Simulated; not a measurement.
How much do the gradients of Bi2S3 depend on the method?

Cell: an entry of the Crystallography Open Database (COD) (listed for 2.4 GPa) whose atoms were relaxed with PBE, the cell held.

Space group Pnma (No. 62); a = 10.9870, b = 3.9353, c = 10.9030 Å.

| site | Wyckoff | site symmetry | x | y | z |
| --- | --- | --- | --- | --- | --- |
| Bi1 | 4c | .m. | 0.0020 | 0.2500 | 0.6758 |
| Bi5 | 4c | .m. | 0.3302 | 0.2500 | 0.4696 |
| S9 | 4c | .m. | 0.0507 | 0.2500 | 0.1295 |
| S13 | 4c | .m. | 0.3768 | 0.2500 | 0.0574 |
| S17 | 4c | .m. | 0.2204 | 0.2500 | 0.8030 |

One atom of each set is listed.

First run. All values are calculated (DFT, PBE, plane waves and PAW, scalar-relativistic, 420 eV cutoff, Γ-centred 3×7×3 k-points, Fermi–Dirac smearing 0.02 eV), not measured.

```
site  V_zz (10²¹ V/m²)     η
 Bi1              1.77  0.50
 Bi5            -14.00  0.11
  S9             -3.01  0.76
 S13             -7.01  0.02
 S17             -1.42  0.57
```

Second run. The same atoms and settings, except that the functional is r2SCAN and the cutoff is 500 eV.

Question: Given the first result, estimate the second.

Answer: 

```
site    V_zz     η  change of V_zz
 Bi1    2.31  0.34           +0.54
 Bi5  -16.04  0.10           -2.04
  S9   -3.11  0.88           -0.10
 S13   -7.06  0.00           -0.05
 S17   -1.58  0.79           -0.16
```

The largest change of V_zz is on Bi5, from -14.00 to -16.04. In per cent, |V_zz| changes by +15 to +31 on Bi, +1 to +11 on S (all sites that start above 0.5). Where |V_zz| stays above 0.1, η moves most on S17, from 0.57 to 0.79.

For the first run: At this cell the principal stresses reach 5 GPa in size with PBE, which can matter for small gradients. Spin–orbit coupling is left out, which by the program's warning shifts gradients at and beside heavy atoms such as Bi by some per cent, and by up to a factor of two.
For the second run: Spin–orbit coupling is left out, which by the program's warning shifts gradients at and beside heavy atoms such as Bi by some per cent, and by up to a factor of two.

Time and hardware: of two timed runs behind this (inputs of 20 atoms), the shorter took 77 s of wall time and the longer 2.4 min, on 2 threads of Arm Neoverse V2. Launch command: `dft run input.yaml --threads 2 --pin off --max-ram 5120MiB --backend cpu --events-out ev --progress --plain --runs-dir out`. The hosts were shared, so the times are rough. The program was a development build.
